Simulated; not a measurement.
Input:

Input:
```yaml
crystal:
  lattice:
    - [3.2807961383, 0.0, 0.0]
    - [-1.6403980691, 2.8412528004, 0.0]
    - [0.0, 0.0, 42.0]
  periodic: [true, true, false]
  atoms:
    - { symbol: O, position: [0.0, 0.0, 0.5933446] }
    - { symbol: Ga, position: [0.3333333333, 0.6666666667, 0.4240406] }
    - { symbol: O, position: [0.3333333333, 0.6666666667, 0.4686051] }
    - { symbol: Zn, position: [0.6666666667, 0.3333333333, 0.5706646] }
    - { symbol: O, position: [0.6666666667, 0.3333333333, 0.5241242] }
    - { symbol: In, position: [0.0, 0.0, 0.4963686] }
    - { symbol: O, position: [0.0, 0.0, 0.4066554] }
kpoints:
  mp_grid: { grid: [12, 12, 1] }
hamiltonian:
  xc: r2scan
  dispersion: d4
  pseudopotentials: { kind: paw }
scf:
  occupations: { method: gaussian, width: 0.05 }
relax:
  f_tol: 0.02
  max_steps: 150
  cell: {}
output:
  eigenvalues: true
```

Output (shortened):

```
Pseudopotential: O, paw, valence charge 6
Pseudopotential: Ga, paw, valence charge 13
Pseudopotential: Zn, paw, valence charge 12
Pseudopotential: In, paw, valence charge 13
Functional definition: r2SCAN
Crystal: 7 atoms, lattice volume = 391.506 Å³
Basis set: ecut = 500 eV, 9759 PW (Γ), exchange–correlation on 96×96×1280 points (64 copies of the dense FFT grid, shifted against one another)
Bands: 38, of which v1, the nominal top of the filled ones, is band 31 counted from 1 (30 counted from 0)
Symmetry: 6 space group operations
Space group: P3m1 (ITA 156), of the structure as read, at distance tolerance 7.3e-5 Å
k-points: 19 of 144 (time reversal used)
SCF 1 converged in 19 iterations: F = -15001.986916 eV  dr2 = 1.76e-8
relax step   1: F+E_penalty+E_count = -15001.98691642 eV  Δ(F+E_penalty+E_count) = +0.000e0 eV  max|allowed force component| = 3.784e0 eV/Å  Δτ_max = 0.0000 Å  P = -12.461 N/m  Ω = 391.506 Å³  fix = [c, alpha, beta]  reactions: c +0.000 N/m  (19 SCF iters, …
Crystal: 7 atoms, lattice volume = 388.031 Å³
Basis set: ecut = 500 eV, 9711 PW (Γ), exchange–correlation on 96×96×1280 points (64 copies of the dense FFT grid, shifted against one another)
SCF 2 converged in 12 iterations: F = -15003.095456 eV  dr2 = 3.71e-7
relax step   2: F+E_penalty+E_count = -15003.09545624 eV  Δ(F+E_penalty+E_count) = -1.109e0 eV  max|allowed force component| = 2.898e0 eV/Å  Δτ_max = 0.1956 Å  P = -9.460 N/m  Ω = 388.031 Å³  energy of the carried Pulay correction = +4.274e-4 eV  fix = [c, …
Crystal: 7 atoms, lattice volume = 379.760 Å³
Basis set: ecut = 500 eV, 9579 PW (Γ), exchange–correlation on 96×96×1280 points (64 copies of the dense FFT grid, shifted against one another)
SCF 3 converged in 11 iterations: F = -15003.875050 eV  dr2 = 2.13e-7
relax step   3: F+E_penalty+E_count = -15003.87505023 eV  Δ(F+E_penalty+E_count) = -7.796e-1 eV  max|allowed force component| = 7.210e-1 eV/Å  Δτ_max = 0.1981 Å  P = -1.674 N/m  Ω = 379.760 Å³  energy of the carried Pulay correction = +1.460e-3 eV  fix = [c, …
Crystal: 7 atoms, lattice volume = 377.947 Å³
Basis set: ecut = 500 eV, 9567 PW (Γ), exchange–correlation on 96×96×1280 points (64 copies of the dense FFT grid, shifted against one another)
SCF 4 converged in 11 iterations: F = -15003.967074 eV  dr2 = 9.40e-8
relax step   4: F+E_penalty+E_count = -15003.96707429 eV  Δ(F+E_penalty+E_count) = -9.202e-2 eV  max|allowed force component| = 2.158e-1 eV/Å  Δτ_max = 0.1954 Å  P = +1.873 N/m  Ω = 377.947 Å³  energy of the carried Pulay correction = +1.689e-3 eV  fix = [c, …
Crystal: 7 atoms, lattice volume = 382.615 Å³
Basis set: ecut = 500 eV, 9651 PW (Γ), exchange–correlation on 96×96×1280 points (64 copies of the dense FFT grid, shifted against one another)
SCF 5 converged in 9 iterations: F = -15003.977288 eV  dr2 = 2.29e-7
relax step   5: F+E_penalty+E_count = -15003.97728832 eV  Δ(F+E_penalty+E_count) = -1.021e-2 eV  max|allowed force component| = 1.853e-1 eV/Å  Δτ_max = 0.0447 Å  P = +0.049 N/m  Ω = 382.615 Å³  energy of the carried Pulay correction = +1.101e-3 eV  fix = [c, …
Crystal: 7 atoms, lattice volume = 382.520 Å³
SCF 6 converged in 7 iterations: F = -15003.979150 eV  dr2 = 1.16e-7
relax step   6: F+E_penalty+E_count = -15003.97915021 eV  Δ(F+E_penalty+E_count) = -1.862e-3 eV  max|allowed force component| = 4.200e-2 eV/Å  Δτ_max = 0.0162 Å  P = -0.168 N/m  Ω = 382.520 Å³  energy of the carried Pulay correction = +1.113e-3 eV  fix = [c, …
Crystal: 7 atoms, lattice volume = 382.285 Å³
SCF 7 converged in 6 iterations: F = -15003.979298 eV  dr2 = 2.39e-8
relax step   7: F+E_penalty+E_count = -15003.97929784 eV  Δ(F+E_penalty+E_count) = -1.476e-4 eV  max|allowed force component| = 1.557e-2 eV/Å  Δτ_max = 0.0020 Å  P = -0.024 N/m  Ω = 382.285 Å³  energy of the carried Pulay correction = +1.142e-3 eV  fix = [c, …
Crystal: 7 atoms, lattice volume = 382.285 Å³
Mixer restart at iter 10: flushing history
SCF 8 converged in 12 iterations: F = -15003.978058 eV  dr2 = 5.45e-12
relax step   8: F+E_penalty+E_count = -15003.97805822 eV  Δ(F+E_penalty+E_count) = +1.240e-3 eV  max|allowed force component| = 1.552e-2 eV/Å  Δτ_max = 0.0000 Å  P = -0.013 N/m  Ω = 382.285 Å³  fix = [c, alpha, beta]  reactions: c  0.000 N/m  stress off …
SCF converged after 12 iterations
an eigenvalue changed by more than its tolerance at an iteration that met the thresholds in force, so the SCF went on 2 times, its first undamped step at …
Free energy (F): -15003.978058 eV
Harris-Foulkes:  -15003.978058 eV  (|F-HF|=9.09e-11)
Internal energy: -15003.975811 eV  (E = F + TS)
E sigma→0 (E₀):  -15003.976935 eV
Entropy (-TS):   -0.002247 eV (-0.321 meV/atom)
Fermi energy:    -4.987510 eV
--- Per-component energies (eV) ---
  E_band       = -938.703457
  E_kinetic    = 1195.052858
  E_local      = -293526.243137  (includes V_loc(G=0)·N_el)
  E_nonlocal   = 1618.008661
  E_hartree    = 145846.436537
  E_xc         = -676.297225
  E_vxc        = -636.393426  (∫ρ·V_xc dr)
  E_paw        = -8694.755350  (= ΣΔE_a)
  E_vpaw       = -1322.187685  (= ΣTr[D̂ρ^β])
  E_aug_tail   = 0.003977  (compensation charges beyond the density's cutoff)
  E_vtau       = 40.181957  (kinetic-family band-sum trace: ∫τ·v_τ [+ j·A + Jᵃ·Aᵃ] dr)
  E_ewald      = 139234.341064
  E_disp       = -0.525289  (pairwise vdW)
  E_core_change = 0.002094  (= ΣΔE_core)
  E_smearing   = -0.002247  (= −TS)
  E_closure    = 0.000000  (closes the sum)
  Σ components = -15003.978058   (vs F -15003.978058, Δ=0.00e0)
--- Forces (eV/Å), atoms counted from 1 ---
  atom   1  O      0.00000000     0.00000000    -0.00064852
  atom   2  Ga     0.00000000     0.00000000     0.01552363
  atom   3  O      0.00000000     0.00000000    -0.00334031
  atom   4  Zn     0.00000000     0.00000000     0.00500350
  atom   5  O      0.00000000     0.00000000    -0.00781757
  atom   6  In     0.00000000     0.00000000     0.00023401
  atom   7  O      0.00000000     0.00000000    -0.00895080
  max |Σ_I F_I| component: 3.93e-6 eV/Å
--- 2D stress c σ (N/m, compression-positive) ---
       -0.013146       0.000000       0.000000
        0.000000      -0.013146       0.000000
        0.000000       0.000000       0.000000
  P = ½ c Tr σ = -0.0131 N/m
--- Band table (eV; the first three rows and the last of 19) ---
  k-point 0: bands = ["-27.3821", "-26.2163", "-25.0534", "-23.3741", "-21.8189", "-21.8189", "-21.4832", "-21.4832", "-21.2349", "-20.0166", "-20.0166", "-19.7331", "-19.5247", "-19.5247", "-12.9584", "-11.1713", "-11.1713", "-10.5590", "-10.3158", …
  k-point 1: bands = ["-27.3493", "-26.1801", "-25.0674", "-23.3443", "-21.8052", "-21.8052", "-21.4913", "-21.4841", "-21.2340", "-19.9880", "-19.9796", "-19.7082", "-19.5286", "-19.5080", "-12.9355", "-11.1826", "-11.1224", "-10.6823", "-10.5858", …
  k-point 2: bands = ["-27.2594", "-26.0836", "-25.1010", "-23.2617", "-21.7678", "-21.7616", "-21.5109", "-21.4861", "-21.2256", "-19.9134", "-19.8960", "-19.6767", "-19.5338", "-19.4099", "-12.9476", "-11.3069", "-11.1976", "-10.9815", "-10.7845", …
  k-point 18: bands = ["-26.8369", "-25.7479", "-25.1004", "-22.8457", "-21.6357", "-21.5484", "-21.5312", "-21.4205", "-21.0077", "-19.6725", "-19.6526", "-19.5190", "-19.4236", "-18.6750", "-14.1216", "-12.9619", "-12.0828", "-11.1979", "-10.5853", …
  ° read free of the cell's end (the report's vacuum.weakly_bound_levels)
  °? not known for the slab's own: over its row's bound_up_to_ev there, or no deeper under its free states than its continued_xc_part_ev in size
--- Relaxed structure (7 steps of the walk, 7 accepted, 1 SCFs on fresh bases) ---
  F+E_penalty+E_count = -15003.97805822 eV   max|allowed force component| = 1.552e-2 eV/Å   (the final SCF, on the basis selected at the relaxed cell)
  cell:  # Å, volume = 382.2854 Å³
    - [3.241931934304757, -2.8525643544683388e-11, 3.9898693339518847e-128]
    - [-1.6209659671276746, 2.807595412462206, -2.215136850750414e-127]
    - [5.107739248448917e-127, -2.979566693901478e-126, 42.0]
  atoms:
    - { symbol: O, position: [0.0, 0.0, 0.578608367482887] }
    - { symbol: Ga, position: [0.33333333333333337, 0.6666666666666667, 0.4258740542596901] }
    - { symbol: O, position: [0.33333333333333337, 0.6666666666666667, 0.46909524911059475] }
    - { symbol: Zn, position: [0.6666666666666667, 0.3333333333333334, 0.5748838104117358] }
    - { symbol: O, position: [0.6666666666666667, 0.3333333333333334, 0.5215557757340605] }
    - { symbol: In, position: [0.0, 0.0, 0.5002003104418247] }
    - { symbol: O, position: [0.0, 0.0, 0.4135855325592074] }
```

Cost: about 13 core-minutes (a rough figure) on shared cores.

The layer was typed in or built on a layer type; whether it exists free-standing was not checked. The r²SCAN+D4 relaxation kept the symmetry of its start; whether a distortion lowers the energy is not shown. Scalar-relativistic: spin–orbit coupling is off unless named, which matters more the heavier the elements.

Potentials: the later of the program's two PAW sets.

The program is a plane-wave DFT code.
